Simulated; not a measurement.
Here is the system:

Ga₂O₃:
```
CELL_PARAMETERS angstrom
      6.22730     1.54161     0.00000
     -6.22730     1.54161     0.00000
     -1.39202     0.00000     5.71006
ATOMIC_POSITIONS crystal
  Ga 0.34150 0.65850 0.68577
  Ga 0.65850 0.34150 0.31423
  Ga 0.91008 0.08992 0.20525
  Ga 0.08992 0.91008 0.79475
  O  0.50398 0.49602 0.74333
  O  0.49602 0.50398 0.25667
  O  0.82631 0.17369 0.43567
  O  0.17369 0.82631 0.56433
  O  0.16353 0.83647 0.10922
  O  0.83647 0.16353 0.89078
```

This is the PBE-relaxed structure.

Q: All from plane-wave PAW PBE, unless another level is named. Give the band gap.

A: 2.01 eV (smallest direct gap 2.03 eV).

Q: Next, the formation energy from the elements (no fitted shifts)?

A: -1809 meV/atom.

Q: And the conduction-band minimum?

A: at Γ.

Space group C2/m. The PBE relaxation kept the symmetry of its start. The references are the lowest solids computed at this level, not always the standard phases (solids in place of the gases). Scalar-relativistic: spin–orbit coupling is off unless named, which matters more the heavier the elements.

Potentials: the later of the program's two PAW sets.
